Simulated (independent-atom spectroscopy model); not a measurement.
**X-ray reflectivity of NiO / PbS / La₂O₃ / SiO₂**

Simulated: specular X-ray reflectivity by Parratt recursion with Névot-Croce roughness and Henke factors; no beam divergence or background; θ is the grazing angle of incidence, not 2θ. Photon energy 8047.8 eV; layers from the top.

```
layer  density (g/cm³)  thickness (nm)  roughness of its top (nm)
  NiO             5.82            6.85                       0.36
  PbS             7.21            10.6                       0.17
La₂O₃             6.38            4.34                       0.63
 SiO₂              2.2       substrate                       0.51
```

(θ (°), log₁₀ R): (0.100, -0.01), (0.150, -0.01), (0.200, -0.02), (0.250, -0.03), (0.300, -0.06), (0.350, -0.24), (0.400, -1.40), (0.450, -1.29), (0.500, -1.75), (0.550, -2.52), (0.600, -1.91), (0.650, -2.16), (0.700, -2.77), (0.750, -2.37), (0.800, -2.34), (0.850, -2.83), (0.900, -3.29), (0.950, -2.84), (1.000, -2.93), (1.050, -3.71), (1.100, -3.76), (1.150, -3.23), (1.200, -3.37), (1.250, -4.08), (1.300, -3.78), (1.350, -3.44), (1.400, -3.57), (1.450, -4.11), (1.500, -4.15), (1.550, -3.88), (1.600, -4.06), (1.650, -4.76), (1.700, -4.62), (1.750, -4.30), (1.800, -4.51), (1.850, -4.99), (1.900, -4.56), (1.950, -4.35), (2.000, -4.53), (2.050, -4.95)

The reflectivity stays below one half from 0.4° on. Away from its ends the grid shows 9 minima deeper than 0.02 in log₁₀ R, and log₁₀ R is -4.9 at 2.05°.
